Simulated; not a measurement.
BeAlNO:
```cif
data_AlBeNO
_chemical_formula_sum 'Al1 Be1 O1 N1'
_space_group_name_H-M_alt 'P3m1'
_space_group_IT_number 156
_space_group_name_Hall 'P 3 -2"'
_cell_length_a 2.97984
_cell_length_b 2.97984
_cell_length_c 4.65034
_cell_angle_alpha 90.000
_cell_angle_beta 90.000
_cell_angle_gamma 120.000
loop_
_atom_site_label
_atom_site_type_symbol
_atom_site_symmetry_multiplicity
_atom_site_Wyckoff_symbol
_atom_site_fract_x
_atom_site_fract_y
_atom_site_fract_z
_atom_site_occupancy
Al1 Al 1 b 0.33333 0.66667 0.51131 1
Be1 Be 1 c 0.66667 0.33333 0.99060 1
O1 O 1 b 0.33333 0.66667 0.11470 1
N1 N 1 c 0.66667 0.33333 0.63337 1
```

Relaxed at zero pressure with r²SCAN (plane waves, PAW).

Question: The volume is raised by 6 % and shape and atoms relax at that volume. What pressure results, and how do the axes share the change?

Answer: -10.5 GPa; a 1.9 %, b 1.9 %, c 2.0 %; the energy rises by 18 meV/atom.

Question: The gap sampled on the k-mesh is 5.21 eV before. And after?

Answer: 4.82 eV.

Question: Give the new structure.

Answer: 
Space group P3m1 (No. 156); a = b = 3.037 Å, c = 4.745 Å, α = β = 90.00°, γ = 120.00°

```csv
atom,site,symmetry,x,y,z
Al,1b,3m.,0.3333,0.6667,0.5115
Be,1c,3m.,0.6667,0.3333,0.9886
O,1b,3m.,0.3333,0.6667,0.1170
N,1c,3m.,0.6667,0.3333,0.6329
```

The phase is kept; no other phase was compared at this pressure.

The start of the workflow was typed in or built on a structure type; neither database checked (COD, Materials Project) lists it. Its standing as an ambient phase is unchecked. The cell was relaxed with r²SCAN under the symmetry of its start; whether a distortion lowers the energy is not shown.

Potentials: the earlier of the program's two PAW sets. The files were generated under PBE; for other functionals the program regenerates the frozen cores, and for LDA and PBEsol the local potential too.
